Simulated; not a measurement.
Two states of FeAs

```
Fe As
1.0
     5.09146    2.54573    2.54573
     2.54573    5.09146    2.54573
     2.54573    2.54573    5.09146
Fe As
2 2
Direct
  0.00000 0.00000 0.00000
  0.50000 0.50000 0.50000
  0.25000 0.25000 0.25000
  0.75000 0.75000 0.75000
```

Level: r2SCAN; 500 eV; 6×6×6 Γ-centred mesh; fermi-dirac occupations (width 0.0498 eV); the program, fixed geometry.

State A: Fe1 up, Fe2 down (collinear spin). State B: Fe1 up, Fe2 up (collinear spin).

Task: Compare the two self-consistent states.

Result: State A is lower by 17.5 meV an atom at zero smearing.

```
state  free energy (meV/atom)  largest moment in a small sphere (μB)  net moment (μB/cell)  gap on mesh (eV)  pressure (GPa)  largest force (eV/Å)
    A                     0.0                                   3.25                  0.00             metal             2.2                  0.00
    B                    18.0                                   3.06                  6.12             metal            -1.6                  0.05
```

Origin: a known structure type with other elements, at an estimated volume, so it need not be a known compound. Caveats: the k mesh is coarse if the cell is a metal.

Cost: of two timed runs behind this (inputs of 4 atoms), the shorter needed 68 s of wall time and the longer 2.7 min, on one thread of AMD EPYC 9R45 (Zen 5). Launch command: `dft run input.yaml --threads 1 --pin off --max-ram 2560MiB --backend cpu --events-out ev --progress --plain --runs-dir out`. The hosts were shared, so the times are rough. The program was a development build.
